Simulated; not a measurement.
A starting guess for Ta:

```
CELL_PARAMETERS angstrom
     -1.65500     1.65500     1.65500
      1.65500    -1.65500     1.65500
      1.65500     1.65500    -1.65500
ATOMIC_POSITIONS crystal
  Ta 0.00000 0.00000 0.00000
```

Q: What pressure does plane-wave PAW PBEsol find here?

A: -5.1 GPa.

Q: Cell and atoms are relaxed under the start's symmetry. What changes?

A: The volume shrinks by 2.5 % and the energy changes by -7 meV/atom; space group Im-3m. Structure at the end of this first relaxation, on a 14×14×14 k-mesh:
```
CELL_PARAMETERS angstrom
     -1.64125     1.64125     1.64125
      1.64125    -1.64125     1.64125
      1.64125     1.64125    -1.64125
ATOMIC_POSITIONS crystal
  Ta 0.00000 0.00000 0.00000
```

The cell was relaxed with PBEsol under the symmetry of its start. No spin polarisation was allowed. Spin–orbit coupling is left out wherever it is not named.

Potentials: the earlier of the program's two PAW sets. The files were generated under PBE; for other functionals the program regenerates the frozen cores, and for LDA and PBEsol the local potential too.
